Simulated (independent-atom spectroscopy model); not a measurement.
**X-ray reflectivity of LiF / SiC**

Model calculation of the specular X-ray reflectivity by Parratt recursion with Névot-Croce roughness and Henke factors; no beam divergence or background; θ is the grazing angle of incidence, not 2θ. Photon energy 17479.3 eV; layers from the top.

| layer | density (g/cm³) | thickness (nm) | roughness of its top (nm) |
| --- | --- | --- | --- |
| LiF | 2.43 | 42.6 | 0.84 |
| SiC | 3.21 | substrate | 0.3 |

(θ (°), log₁₀ R): (0.060, 0.00), (0.070, 0.00), (0.080, 0.00), (0.090, 0.00), (0.100, 0.00), (0.110, -0.02), (0.120, -0.29), (0.130, -1.03), (0.140, -1.03), (0.150, -1.82), (0.160, -2.23), (0.170, -1.65), (0.180, -1.80), (0.190, -2.59), (0.200, -2.67), (0.210, -2.17), (0.220, -2.25), (0.230, -2.84), (0.240, -3.33), (0.250, -2.66), (0.260, -2.58), (0.270, -2.94), (0.280, -3.89), (0.290, -3.22), (0.300, -2.92), (0.310, -3.06), (0.320, -3.73), (0.330, -4.01), (0.340, -3.34), (0.350, -3.25), (0.360, -3.59), (0.370, -4.67), (0.380, -3.94), (0.390, -3.55), (0.400, -3.63), (0.410, -4.20), (0.420, -5.03), (0.430, -4.00), (0.440, -3.81), (0.450, -4.03)

The reflectivity stays below one half from 0.13° on. Away from its ends the grid shows 7 minima deeper than 0.02 in log₁₀ R, and log₁₀ R is -4.0 at 0.45°.
